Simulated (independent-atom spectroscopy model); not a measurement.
# Angle-resolved photoemission from 1 nm CdTe on SiO₂

Model calculation of the angle-resolved photoelectron peak ratio of a uniform film on a substrate, with effective attenuation lengths from TPP-2M inelastic mean free paths (nominal band gaps) corrected for elastic scattering by the single-scattering albedo, Dirac-Hartree-Slater cross sections, magic-angle geometry in the dipole approximation. Angles are from the surface normal. Film CdTe (5.61 g/cm³) on SiO₂ (2.2 g/cm³), photon energy 1486.7 eV, peaks Te 3d5/2 (film) and O 1s (substrate).

Attenuation lengths: 1.56 nm for the film peak in the film, 1.61 nm for the substrate peak in the film and 2.59 nm in the substrate.

The ratio is R = R∞·[1 − exp(−d/(L_f cos θ))]/exp(−d/(L_s cos θ)), with L_f and L_s the first two lengths and R∞ = 1.166 the ratio of the bulk signals, which holds the third.

| emission angle (°) | film/substrate ratio |
| --- | --- |
| 0 | 1.03 |
| 10 | 1.05 |
| 20 | 1.12 |
| 30 | 1.25 |
| 40 | 1.49 |
| 45 | 1.67 |
| 50 | 1.93 |
| 55 | 2.32 |
